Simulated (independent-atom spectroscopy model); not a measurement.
# X-ray reflectivity of Pt / SrTiO₃ / Si₃N₄ / GaP / Si

Calculated: specular X-ray reflectivity by Parratt recursion with Névot-Croce roughness and Henke factors; no beam divergence or background; θ is the grazing angle of incidence, not 2θ. Photon energy 8047.8 eV; layers from the top.

| layer | density (g/cm³) | thickness (nm) | roughness of its top (nm) |
| --- | --- | --- | --- |
| Pt | 18.95 | 39.9 | 0.34 |
| SrTiO₃ | 4.98 | 2.07 | 0.39 |
| Si₃N₄ | 2.87 | 36.2 | 0.48 |
| GaP | 3.53 | 3.57 | 0.98 |
| Si | 2.33 | substrate | 0.67 |

(θ (°), log₁₀ R): (0.060, -0.01), (0.070, -0.01), (0.080, -0.01), (0.090, -0.01), (0.100, -0.02), (0.110, -0.02), (0.120, -0.02), (0.130, -0.02), (0.140, -0.02), (0.150, -0.02), (0.160, -0.03), (0.170, -0.03), (0.180, -0.03), (0.190, -0.03), (0.200, -0.03), (0.210, -0.04), (0.220, -0.04), (0.230, -0.04), (0.240, -0.04), (0.250, -0.04), (0.260, -0.05), (0.270, -0.05), (0.280, -0.05), (0.290, -0.05), (0.300, -0.06), (0.310, -0.06), (0.320, -0.06), (0.330, -0.06), (0.340, -0.07), (0.350, -0.07), (0.360, -0.07), (0.370, -0.08), (0.380, -0.08), (0.390, -0.09), (0.400, -0.09), (0.410, -0.10), (0.420, -0.10), (0.430, -0.11), (0.440, -0.11), (0.450, -0.12)

Away from its ends the grid shows no minima deeper than 0.02 in log₁₀ R, and log₁₀ R is -0.1 at 0.45°.
